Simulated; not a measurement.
Input:

BaTiO$_{3}$:
```cif
data_BaO3Ti
_chemical_formula_sum 'Ba1 Ti1 O3'
_space_group_name_H-M_alt 'P 1'
_space_group_IT_number 1
_cell_length_a 3.99442
_cell_length_b 3.99442
_cell_length_c 3.99442
_cell_angle_alpha 90.000
_cell_angle_beta 90.000
_cell_angle_gamma 90.000
loop_
_space_group_symop_operation_xyz
  'x, y, z'
loop_
_atom_site_label
_atom_site_type_symbol
_atom_site_fract_x
_atom_site_fract_y
_atom_site_fract_z
_atom_site_occupancy
Ba1 Ba 0.50000 0.50000 0.50000 1
Ti1 Ti 0.00000 0.00000 0.00000 1
O1 O 0.50000 0.00000 0.00000 1
O2 O 0.00000 0.50000 0.00000 1
O3 O 0.00000 0.00000 0.50000 1
```

This is the r²SCAN-relaxed structure.

Question: All from the unnamed program at the r²SCAN level (PAW), unless another level is named. Estimate the Born charges (a third of the trace).

Answer: Ba +2.74, Ti +7.21, O -3.32 e.

Question: What about the Bader charges?

Answer: Ba +1.57, Ti +2.32, O -1.30 e.

Question: Give the electronic dielectric constant ε∞ (DFPT).

Answer: 6.04.

Space group Pm-3m (cubic perovskite). This is a known high-temperature phase of the composition, computed here at zero pressure and temperature. The r²SCAN relaxation kept the symmetry of its start. At this level the phase is dynamically unstable (imaginary phonons). The run is not spin-polarised. Scalar-relativistic: spin–orbit coupling is off unless named, which matters more the heavier the elements.

Potentials: the earlier of the program's two PAW sets. The files were generated under PBE; for other functionals the program regenerates the frozen cores, and for LDA and PBEsol the local potential too.
